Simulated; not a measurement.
# Is this Si2SnB3 stable against decomposition?

The calculation used an electronic-structure code, DFT PBE, scalar-relativistic, plane waves, PAW. Settings: cutoff 420 eV, Γ-centred meshes spaced at most about 0.3 Å⁻¹, and about 0.25 Å⁻¹ or finer for metals (2π included), Gaussian smearing. No spin polarisation.

Formation energies are uncorrected and refer to the elements' standard structures at the same level. The references include grey tin.

These are static total energies at zero pressure.

The competitors are the elements and 2 reference phases of this chemical system (from databases or known types: SiB3, SiB6), relaxed at the same level; other known phases may be missing.

The candidate was reached from: LaNi3Rh2 type (Cmmm).

```yaml
crystal:
  lattice:
    - [3.31290, -3.91857, 0.00000]
    - [3.31290, 3.91857, 0.00000]
    - [0.00000, 0.00000, 2.94867]
  atoms:
    - { symbol: Si, position: [0.00000, 0.50000, 0.50000] }
    - { symbol: Si, position: [0.50000, 0.00000, 0.50000] }
    - { symbol: Sn, position: [0.50000, 0.50000, 0.00000] }
    - { symbol: B, position: [0.11269, 0.88731, 0.00000] }
    - { symbol: B, position: [0.88731, 0.11269, 0.00000] }
    - { symbol: B, position: [0.00000, 0.00000, 0.50000] }
```

The lowest competing mixture at this composition:

| phase | space group | source | share of atoms | ΔE_f (eV/atom) |
| --- | --- | --- | --- | --- |
| Si | - | element | 0.1667 | -0.0007 |
| Sn | - | element | 0.1667 | 0.000 |
| SiB3 | Imma (No. 74) | Materials Project | 0.6667 | -0.040 |

The lowest database cell of Si (-0.0007) lies slightly below the reference, hence the non-zero entry.

**Question.** What are the hull's energy here, the candidate's formation energy and its margin?

**Answer.** The hull lies at -0.027 eV/atom, the weighted sum of the last column. The candidate has 0.678 eV/atom, which is 0.71 eV/atom above it. The candidate matches no cell in the subsets of the Crystallography Open Database and the Materials Project at hand. A phase this far over the hull is unlikely to be made. Shaken at random and relaxed again it fell by 247 meV/atom, so it probably isn't a firm minimum. It holds B–B chains (shortest 1.72 Å).
